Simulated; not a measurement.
The end point of a relaxation of Al2Cu. Space group I4/mcm (No. 140), AFLOW prototype A2B_tI12_140_h_a (C16, as in Al2Cu). All values below come from PBEsol (plane waves to 420 eV, PAW, scalar-relativistic).

```cif
data_Al8Cu4
_chemical_formula_sum 'Al8 Cu4'
_space_group_name_H-M_alt 'I4/mcm'
_space_group_IT_number 140
_space_group_name_Hall '-I 4 2c'
_cell_length_a 6.00198
_cell_length_b 6.00198
_cell_length_c 4.81469
_cell_angle_alpha 90.000
_cell_angle_beta 90.000
_cell_angle_gamma 90.000
loop_
_atom_site_label
_atom_site_type_symbol
_atom_site_symmetry_multiplicity
_atom_site_Wyckoff_symbol
_atom_site_fract_x
_atom_site_fract_y
_atom_site_fract_z
_atom_site_occupancy
Al1 Al 8 h 0.15893 0.34107 0.00000 1
Cu1 Cu 4 a 0.00000 0.00000 0.25000 1
```
(The calculation used a cell of 6 atoms; values per cell refer to that cell.)

* **Volume per atom**: 14.45 Å³
* **Band gap**: no gap (metallic)
* **Density of states at the Fermi level**: about 0.35 states/eV/atom (0.05 eV Fermi–Dirac broadening, 12×12×12 k-mesh)
* **Shortest distances**: Cu–Cu 2.41 Å; Al–Cu 2.56 Å; Al–Al 2.70 Å
* **k-mesh**: 12×12×12

Band energies at high-symmetry points (eV from the Fermi level; labels of this space group; no spin-orbit coupling), from −5 eV up to 1.3 eV:

```tsv
point	energies
Γ	-4.29 -4.15 -3.84 -3.52 -3.24 -3.24 -3.03 -3.03 -2.02 -1.44 -1.25 -1.25 -0.83 -0.21 0.07
X	-4.90 -4.63 -4.48 -4.31 -3.93 -3.75 -3.25 -3.24 -2.89 -2.86 -1.55 -1.32 -0.89 -0.63 0.81 1.26
M	-4.94 -4.94 -4.62 -4.52 -4.21 -4.20 -3.86 -3.38 -3.25 -3.25 -1.79
Z	-4.87 -4.87 -4.45 -4.29 -4.18 -3.89 -3.85 -3.34 -3.29 -3.29 -1.01
Z0	-4.87 -4.87 -4.45 -4.29 -4.18 -3.89 -3.85 -3.34 -3.29 -3.29 -1.01
P	-4.31 -4.31 -4.30 -4.30 -4.27 -4.27 -4.03 -4.03 -3.81 -3.81 0.41 0.41 0.73 0.73
N	-4.91 -4.91 -4.31 -4.31 -4.19 -4.19 -4.16 -4.16 -3.13 -3.13 -2.62 -2.62 0.22 0.22
```

No spin polarisation in the result.

The run could not lose the symmetry of its start.
